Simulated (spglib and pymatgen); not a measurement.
Film: K2PdF6, P-3m1 (No. 164), a = b = 5.6920 Å, c = 4.6017 Å, α = β = 90.00°, γ = 120.00°.

Substrate: ZnO, P6₃mc (No. 186), a = b = 3.2373 Å, c = 5.2221 Å, α = β = 90.00°, γ = 120.00°; face (001).

Find a small coincidence cell for low-index faces of K2PdF6 on ZnO (001), and its misfit.

One answer among several that fit: lattice matching after Zur and McGill, cells up to 250 Å², about 3 % in length and 1 % in angle, strain as put on the film; geometry alone, chemistry at the interface ignored.

```csv
film face,film meshes,substrate meshes,area (Å²),side 1 (Å),side 2 (Å),angle (°),strain 1 (%),strain 2 (%)
(001),1,3,27.2,5.61,5.61,60.0,-1.5,-1.5
(100),5,14,127.1,5.61,22.66,90.0,-1.5,-1.5
(110),5,24,217.8,9.71,22.43,90.0,-1.5,-2.5
(012),3,20,181.5,5.61,32.37,90.0,-1.5,-0.8
```

ZnO: Coordinates from mp-2133 of the Materials Project (computed, not measured).

Coordinates from mp-7979 of the Materials Project (computed, not measured). (spglib and pymatgen; tolerance 0.01 Å.)
